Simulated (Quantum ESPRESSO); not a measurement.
```yaml
crystal:
  lattice:
    - [0.00000, 4.02324, 4.02324]
    - [4.02324, 0.00000, 4.02324]
    - [4.02324, 4.02324, 0.00000]
  atoms:
    - { symbol: Sr, position: [0.25000, 0.25000, 0.25000] }
    - { symbol: Sr, position: [0.75000, 0.75000, 0.75000] }
    - { symbol: Zn, position: [0.50000, 0.50000, 0.50000] }
    - { symbol: Mo, position: [0.00000, 0.00000, 0.00000] }
    - { symbol: O, position: [0.75898, 0.24102, 0.75898] }
    - { symbol: O, position: [0.24102, 0.75898, 0.24102] }
    - { symbol: O, position: [0.75898, 0.24102, 0.24102] }
    - { symbol: O, position: [0.24102, 0.75898, 0.75898] }
    - { symbol: O, position: [0.75898, 0.75898, 0.24102] }
    - { symbol: O, position: [0.24102, 0.24102, 0.75898] }
```
Geometry: a computed entry of the Materials Project; it was not checked against measured cells. It is Sr2ZnMoO6 in Fm-3m; whether this form has been observed was not checked. Stability against distortions was not tested. Forces on the atoms reach 0.48 eV/Å at this level. The run has no spin polarisation.

With PBE (a modified build of Quantum ESPRESSO; gradients by PAW reconstruction on its ground state; JTH PAW datasets, 22.5 Ha):

```json
[
 {"quantity": "Vzz O (a.u.)", "PBE": "0.231"}
]
```

Cores are frozen. Against all-electron runs on small test molecules, this scheme's |Vzz| missed by −2 to +6 % on O. Static lattice: thermal averaging is not included.

Task: What does the LDA, on its own JTH datasets and the same geometry, give?

Result: 
| quantity | LDA | LDA − PBE |
|---|---|---|
| Vzz O (a.u.) | 0.209 | -0.022 |
